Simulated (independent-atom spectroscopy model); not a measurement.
# X-ray reflectivity of WS₂ / Si / ZnSe / TaN / SiO₂

Model calculation of the specular X-ray reflectivity by Parratt recursion with Névot-Croce roughness and Henke factors; no beam divergence or background; θ is the grazing angle of incidence, not 2θ. Photon energy 6930.3 eV; layers from the top.

```csv
layer,density (g/cm³),thickness (nm),roughness of its top (nm)
WS₂,7.1,1.97,0.19
Si,2.05,13.3,0.66
ZnSe,4.86,30.1,0.8
TaN,13.87,13.4,0.11
SiO₂,2.2,substrate,0.4
```

```
θ (°)  log₁₀ R
 0.07    -0.01
 0.09    -0.02
 0.11    -0.02
 0.13    -0.03
 0.15    -0.04
 0.17    -0.04
 0.19    -0.05
 0.21    -0.06
 0.23    -0.08
 0.25    -0.10
 0.27    -0.14
 0.29    -0.23
 0.31    -0.44
 0.33    -0.34
 0.35    -0.25
 0.37    -0.72
 0.39    -0.40
 0.41    -0.26
 0.43    -0.51
 0.45    -0.74
 0.47    -0.35
 0.49    -0.39
 0.51    -0.60
 0.53    -0.54
 0.55    -0.48
 0.57    -0.69
 0.59    -1.11
 0.61    -0.92
 0.63    -0.94
 0.65    -1.33
 0.67    -1.70
 0.69    -2.00
 0.71    -2.75
 0.73    -1.40
 0.75    -1.12
 0.77    -1.28
 0.79    -1.91
 0.81    -1.81
 0.83    -1.43
 0.85    -1.53
 0.87    -2.18
 0.89    -3.19
 0.91    -2.17
 0.93    -2.15
 0.95    -2.22
 0.97    -2.01
 0.99    -2.03
 1.01    -2.70
 1.03    -2.82
 1.05    -1.91
 1.07    -1.72
 1.09    -1.93
 1.11    -2.74
 1.13    -2.59
 1.15    -2.06
 1.17    -2.07
 1.19    -2.53
 1.21    -4.98
 1.23    -2.90
 1.25    -2.67
```

The reflectivity stays below one half from 0.43° on. Away from its ends the grid shows 12 minima deeper than 0.02 in log₁₀ R, and log₁₀ R is -2.7 at 1.25°.
